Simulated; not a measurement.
A relaxed structure of InAs. Space group Fm-3m (No. 225), rock salt type. Computed with r2SCAN (plane waves to 500 eV, PAW, scalar-relativistic).

Space group Fm-3m (No. 225); a = b = c = 5.685 Å, α = β = γ = 90.00°

```
atom  site  symmetry       x       y       z
----  ----  --------  ------  ------  ------
As      4b      m-3m  0.5000  0.5000  0.5000
In      4a      m-3m  0.0000  0.0000  0.0000
```
(The calculation used a cell of 2 atoms; values per cell refer to that cell.)

```json
{
  "volume_per_atom": "22.97 Å³",
  "band_gap": "zero (metallic)",
  "Density of states at the Fermi level": "about 0.56 states/eV/atom (0.05 eV Fermi–Dirac broadening, 14×14×14 k-mesh)",
  "shortest_distances": "As–In 2.84 Å",
  "k-mesh": "14×14×14"
}
```

Band energies at high-symmetry points (eV from the Fermi level; labels of this space group; no spin-orbit coupling), from −5 eV up to 3.3 eV:

```
point                energies
-----  ----------------------
Γ      -0.24 -0.24 -0.24 0.09
X           -2.71 -2.41 -2.41
U            -4.45 -1.71 0.12
K            -4.45 -1.71 0.12
L              0.19 0.19 2.67
W      -4.87 -3.95 -3.95 2.53
```

No spin polarisation in the result.

The run could not lose the symmetry of its start.

The relaxed structure has the type that InAs is known to take under pressure; here it was relaxed at zero pressure, from a generated start.
